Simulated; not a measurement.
Au2S:
```yaml
crystal:
  lattice:
    - [5.32803, 0.00000, 0.00000]
    - [0.00000, 5.32803, 0.00000]
    - [0.00000, 0.00000, 5.32803]
  atoms:
    - { symbol: S, position: [0.00000, 0.00000, 0.00000] }
    - { symbol: S, position: [0.50000, 0.50000, 0.50000] }
    - { symbol: Au, position: [0.25000, 0.25000, 0.25000] }
    - { symbol: Au, position: [0.25000, 0.75000, 0.75000] }
    - { symbol: Au, position: [0.75000, 0.75000, 0.25000] }
    - { symbol: Au, position: [0.75000, 0.25000, 0.75000] }
```

Relaxed with PBE. Special points in fractions of this cell's reciprocal vectors: Γ (0.000, 0.000, 0.000); X (0.000, 0.500, 0.000); M (0.500, 0.500, 0.000); R (0.500, 0.500, 0.500).

Task: List the band energies nearest the valence-band maximum at these points for PBE (plane waves, PAW).

Result: In eV from the valence-band maximum; about four levels below and three above (degenerate sets whole), none deeper than 8.9 eV; points with the same levels are listed once.

```json
[
 {"k": "Γ", "below": "-1.57 -1.57 -1.57 0.00 0.00 0.00", "above": "1.97 2.24 2.24"},
 {"k": "X", "below": "-0.66 -0.66 -0.37 -0.37", "above": "4.04 4.04 4.45 4.45"},
 {"k": "M", "below": "-0.67 -0.67 -0.54 -0.54", "above": "2.53 2.53 4.07 4.07"},
 {"k": "R", "below": "-0.94 -0.65 -0.65 -0.65", "above": "3.66 3.66 3.66"}
]
```

Space group Pn-3m. The workflow started from an entry of the Crystallography Open Database (COD). Whether it is the stable phase at ambient conditions was not checked. Symmetry was held in the PBE relaxation; its stability against distortions is not shown here. The volume moved by 20 % from the start of the relaxation. Scalar-relativistic: spin–orbit coupling is off unless named, which matters more the heavier the elements.

Potentials: the later of the program's two PAW sets.
